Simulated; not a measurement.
Relaxed-ion elastic tensor of TaTe (CsCl type, space group No. 221) in GPa (Voigt order), plane-wave PAW PBEsol; density 13.30 g/cm³, 19.26 Å³ per atom.

```csv
,1,2,3,4,5,6
1,273,104,104,0.0,0.0,0.0
2,104,273,104,0.0,0.0,0.0
3,104,104,273,0.0,0.0,0.0
4,0.0,0.0,0.0,103,0.0,0.0
5,0.0,0.0,0.0,0.0,103,0.0
6,0.0,0.0,0.0,0.0,0.0,103
```

Problem. Is the crystal mechanically stable?

Solution. Yes: the smallest eigenvalue of C is 103 GPa.

Problem. Work out the Voigt, Reuss and Hill averages.

Solution. K_V = 161, K_R = 161, K_H = 161; G_V = 95.6, G_R = 94.7, G_H = 95.2 GPa.

Problem. Give Young's modulus, Poisson's ratio, Pugh's ratio and the universal anisotropy index.

Solution. E = 9KG/(3K + G) = 238 GPa; ν = 0.25; K/G = 1.69 (near the Pugh limit of 1.75, no verdict); A_U = 5G_V/G_R + K_V/K_R − 6 = 0.05.

Problem. Estimate the sound speeds and the Debye temperature.

Solution. v_l = √((K + 4G/3)/ρ) = 4650 m/s, v_t = √(G/ρ) = 2670 m/s, mean 2970 m/s; Θ = (h/k)(3n/4πV)^(1/3) v_m = 330 K.

Problem. Give the Zener ratio and Young's modulus along [100], [110] and [111].

Solution. A = 2C44/(C11 − C12) = 1.22; 1/E = S11 − 2(S11 − S12 − S44/2)Γ with Γ = 0, 1/4, 1/3 gives 216, 244, 255 GPa.

Space group Pm-3m (CsCl type). The start of the workflow was typed in or built on a structure type; neither database checked (COD, Materials Project) lists it. Whether it is the stable phase at ambient conditions was not checked. The PBEsol relaxation kept the symmetry of its start; of distortions, only those at the zone centre were tested. The run is not spin-polarised. With an odd number of electrons in the cell and no spin polarisation, the count alone makes it a metal. As this level gives no gap, shear constants depend on the k-mesh and smearing (Fermi–Dirac, 0.1 eV here). On the denser mesh and wider smearing of the elastic run this cell carries a stress of 0.3 GPa. Scalar-relativistic: spin–orbit coupling is off unless named, which matters more the heavier the elements.

Potentials: the earlier of the program's two PAW sets. The files were generated under PBE; for other functionals the program regenerates the frozen cores, and for LDA and PBEsol the local potential too.
